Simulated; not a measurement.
A generated cell, in the space group of a known form (sites not compared), of Al2CdS4: I-4 (No. 82), tI14; a = 5.521 Å, b = 5.521 Å, c = 10.154 Å, α = 90.00°, β = 90.00°, γ = 90.00°; Al 2b (0.000, 0.000, 0.500); Al 2d (0.500, 0.000, 0.250); Cd 2a (0.000, 0.000, 0.000); S 8g (0.232, 0.228, 0.364). The numbers are results of PBEsol (plane waves to 420 eV, PAW, scalar-relativistic), not measurements. Element references, the lowest calculated here: S (Fddd), Al (Fm-3m), Cd (P6₃/mmc).

Question: Give the formation energy of this I-4 form of Al2CdS4 from the elements at the level PBEsol.

Answer: -0.97 eV/atom.

A lower structure of this composition may exist. A known form of Al2CdS4 has the same space group; whether the sites agree was not checked.

Static energies, no anion corrections, no zero-point energy. Values are rounded to 0.01 eV/atom. Not shown to be the ambient phase of their composition (a lower form may be missing, and a cell relaxed within its start's symmetry can be a saddle point): Al2CdS4 (I-4). The compounds carry no spin polarisation.
